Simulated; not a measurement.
Formation energies at 0 K from PBE in a plane-wave PAW code, against the elements in the same set-up, with no fitted corrections:

| phase | ΔH_f (eV/atom) |
|---|---|
| NbPd3, I4/mmm (Nb on 2a, Pd on 4d, Pd on 2b) | -0.435 |
| NbPd2, Immm (Nb on 2a, Pd on 4i) | -0.433 |
| Nb2Pd, Fmmm (Nb on 8i, Pd on 4a) | -0.237 |

Is Nb2Pd, Fmmm (Nb on 8i, Pd on 4a) stable against these phases and the elements?

The lowest competing mixture is 0.50 NbPd2 + 0.50 Nb (fractions of atoms) at -0.217 eV/atom, so it lies 20 meV/atom below it and is stable within this set. The full set behind this holds at least three quarters of the ordered compounds of these elements in the selection from the Crystallography Open Database that was checked; others could change the result.

Standing as an ambient phase not checked: Nb2Pd, Fmmm (Nb on 8i, Pd on 4a); NbPd3, I4/mmm (Nb on 2a, Pd on 4d, Pd on 2b); NbPd2, Immm (Nb on 2a, Pd on 4i). Perhaps ordered models of mixed-site phases: Nb2Pd, Fmmm (Nb on 8i, Pd on 4a); NbPd2, Immm (Nb on 2a, Pd on 4i). All cells were relaxed under the symmetry of their starts (and spin orders); stability against distortions was not tested throughout. Rows with no word on spin ran without spin polarisation. Spin–orbit coupling is left out wherever it is not named.

Potentials: the later of the program's two PAW sets.

Formation energies count from the lowest solids of the elements computed at the same level, not from gases.
